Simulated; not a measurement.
The pattern below was simulated from one relaxed polymorph of SnS2. These are PBE-D3(BJ) (plane waves to 420 eV, PAW, scalar-relativistic) values and carry that method's errors.

Simulated powder pattern, Fe Kα, λ = 1.93735 Å (kinematic, ideal powder, no thermal factors, no anomalous dispersion; the 22 strongest lines at most, above 1 %, up to 2θ = 90°):

```json
[
 {"2θ (°)": "19.14", "d (Å)": "5.825", "I/Imax (%)": "100"},
 {"2θ (°)": "35.51", "d (Å)": "3.177", "I/Imax (%)": "8.7"},
 {"2θ (°)": "36.85", "d (Å)": "3.065", "I/Imax (%)": "64"},
 {"2θ (°)": "38.85", "d (Å)": "2.913", "I/Imax (%)": "3.4"},
 {"2θ (°)": "40.65", "d (Å)": "2.789", "I/Imax (%)": "42"},
 {"2θ (°)": "46.40", "d (Å)": "2.459", "I/Imax (%)": "74"},
 {"2θ (°)": "53.64", "d (Å)": "2.147", "I/Imax (%)": "18"},
 {"2θ (°)": "59.85", "d (Å)": "1.942", "I/Imax (%)": "5.7"},
 {"2θ (°)": "62.07", "d (Å)": "1.879", "I/Imax (%)": "31"},
 {"2θ (°)": "63.76", "d (Å)": "1.834", "I/Imax (%)": "31"},
 {"2θ (°)": "67.24", "d (Å)": "1.749", "I/Imax (%)": "22"},
 {"2θ (°)": "71.56", "d (Å)": "1.657", "I/Imax (%)": "7.5"},
 {"2θ (°)": "75.15", "d (Å)": "1.588", "I/Imax (%)": "1.2"},
 {"2θ (°)": "75.97", "d (Å)": "1.574", "I/Imax (%)": "8.6"},
 {"2θ (°)": "77.24", "d (Å)": "1.552", "I/Imax (%)": "3.6"},
 {"2θ (°)": "78.41", "d (Å)": "1.532", "I/Imax (%)": "6.1"},
 {"2θ (°)": "82.15", "d (Å)": "1.474", "I/Imax (%)": "6.8"},
 {"2θ (°)": "82.43", "d (Å)": "1.470", "I/Imax (%)": "15"},
 {"2θ (°)": "83.39", "d (Å)": "1.456", "I/Imax (%)": "5.0"},
 {"2θ (°)": "87.99", "d (Å)": "1.395", "I/Imax (%)": "4.7"}
]
```

### Question
Which polymorph is it?
(A) R-3m, hexagonal axes (No. 166), hR3; a = 3.656 Å, b = 3.656 Å, c = 19.740 Å, α = 90.00°, β = 90.00°, γ = 120.00°
(B) P6₃mc (No. 186), hP6; a = b = 3.6684 Å, c = 11.6501 Å, α = β = 90.00°, γ = 120.00°
(C) P-3m1 (No. 164), hP6; a = b = 3.662 Å, c = 12.502 Å, α = β = 90.00°, γ = 120.00°

### Answer
B, P6₃mc (No. 186), hP6; a = b = 3.6684 Å, c = 11.6501 Å, α = β = 90.00°, γ = 120.00°. Strongest lines: 19.14° (0002), 36.85° (1 0 -1 1), 40.65° (1 0 -1 2), 46.40° (1 0 -1 3). It lies 0.001 eV/atom above P-3m1, hP3, CdI2 type, the lowest of the structures calculated here (within the accuracy of the meshes, these two tie).

Each run could gain symmetry but not lose that of its start, so entries can be saddle points. All of these are generated cells (placed on structure types, drawn at random, substituted or restacked) that were not matched to a known phase here.

No spin polarisation in the result.
